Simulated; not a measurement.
Ba₂CdB₂O₆ in space group C2/m (No. 12; Pearson symbol mS22) at seven volumes, the unnamed program at the r²SCAN level (PAW), shape and atoms relaxed at each. One row is withheld.

```
V (Å³/atom)  P (GPa)  gap on the k-mesh (eV)
-----------  -------  ----------------------
12.419          9.82                    4.42
12.829             ?                       ?
13.238          2.71                    4.12
13.648          0.00                    3.96
14.057         -2.21                    3.81
14.466         -3.97                    3.67
14.876         -5.25                    3.55
```

Question: Fit the shown pressures and predict the withheld one.

Answer: P = (3/2)B₀(x^(7/2) − x^(5/2))[1 + (3/4)(B′ − 4)(x − 1)] with x = (V₀/V)^(2/3). Least squares on the six rows gives V₀ = 13.647 Å³/atom, B₀ = 79.4 GPa, B′ = 5.83. At V = 12.829, x = 1.0421 and P = 5.87 GPa. The run itself gave 5.96 GPa.

Question: Do the same for the gap.

Answer: A parabola in y = ln(V/V₀) gives E_g = 3.96 + (-4.9)y + (0)y² eV; at y = -0.0618 that is 4.26 eV. The run gave 4.27 eV.

The first step of the workflow began from a Materials Project structure, measured or hypothetical; the Crystallography Open Database copy checked does not list it. Whether it is the stable phase at ambient conditions was not checked. The cell was relaxed with r²SCAN under the symmetry of its start; its stability against distortions is not shown here. Scalar-relativistic: spin–orbit coupling is off unless named, which matters more the heavier the elements.

Potentials: the later of the program's two PAW sets.
